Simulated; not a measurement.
In PBE (plane waves, PAW), CuRhO₂ in the trigonal phase (R-3m; Cu on 3a, Rh on 3b, O on 6c) relaxes to a = 3.122 Å, c = 17.115 Å. Cu has 2 nearest neighbours from 1.85 Å (linear); Rh has 6 nearest neighbours from 2.06 Å (octahedral). Its formation energy from the elements is -0.61 eV/atom, with no fitted shifts.

The Kohn–Sham gap is 0.65 eV (indirect).

The workflow started from a Materials Project entry (that database holds measured and hypothetical structures alike); the Crystallography Open Database files this formula in space group No. 166, but the cells were not matched. Whether it is the stable phase at ambient conditions was not checked. The PBE relaxation kept the symmetry of its start; whether a distortion lowers the energy is not shown. No spin polarisation was allowed. No Hubbard U is applied. The references are the lowest solids computed at this level, not always the standard phases (solids in place of the gases). Spin–orbit coupling is left out wherever it is not named.

Potentials: the later of the program's two PAW sets.
